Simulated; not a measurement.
KI (rock salt, Fm-3m) under volume change, r²SCAN (plane waves, PAW), scaled uniformly.

| V (Å³/atom) | E − E(relaxed) (meV/atom) | P (GPa) | gap on the k-mesh (eV) |
|---|---|---|---|
| 40.571 | 16.9 | 1.48 | 4.84 |
| 41.908 | 7.1 | 0.90 | 4.75 |
| 43.246 | 1.7 | 0.41 | 4.66 |
| 44.583 | 0.0 | 0.00 | 4.58 |
| 45.921 | [?] | [?] | [?] |
| 47.258 | [?] | [?] | [?] |
| 48.596 | 11.7 | -0.86 | 4.38 |

Problem. Complete the blanks.

Solution. 
- 47.258, E − E(relaxed) (meV/atom): 5.5
- 47.258, P (GPa): -0.62
- 47.258, gap on the k-mesh (eV): 4.44
- 45.921, E − E(relaxed) (meV/atom): 1.4
- 45.921, P (GPa): -0.34
- 45.921, gap on the k-mesh (eV): 4.51

Problem. What does a third-order Birch–Murnaghan fit give for V₀, B₀ and B′?

Solution. V₀ = 44.60 Å³/atom, B₀ = 12.4 GPa, B′ = 4.9.

Problem. How does the gap respond to pressure near equilibrium?

Solution. dE_g/d ln V ≈ -2.5 eV, so dE_g/dP = −(dE_g/d ln V)/B₀ ≈ 210 meV/GPa (for the gap sampled on this mesh).

Symmetry was held in the r²SCAN relaxation; of distortions, only those at the zone centre were tested. Spin–orbit coupling is left out wherever it is not named.

Potentials: the later of the program's two PAW sets.
